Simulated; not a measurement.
AlN:
```xyz
2
Lattice="0.0000 2.0055 2.0055 2.0055 0.0000 2.0055 2.0055 2.0055 0.0000" Properties=species:S:1:pos:R:3 pbc="T T T"
Al     2.0055     2.0055     2.0055
N      0.0000     0.0000     0.0000
```

Relaxed with LDA.

Question: Decompose the optical modes at the zone centre into irreducible representations, and say which are infrared and Raman allowed.

Answer: Point group m-3m: Γ_opt = T1u. Infrared: T1u. Raman: none.

Question: Assign frequencies (DFPT, LDA in a plane-wave PAW code; without the LO–TO term).

Answer: T1u 477 cm⁻¹.

Space group Fm-3m (rock salt). This is a known high-pressure phase of the composition, computed here at zero pressure and temperature. The cell was relaxed with LDA under the symmetry of its start; phonons on a q-mesh show no instability.

Potentials: the later of the program's two PAW sets.
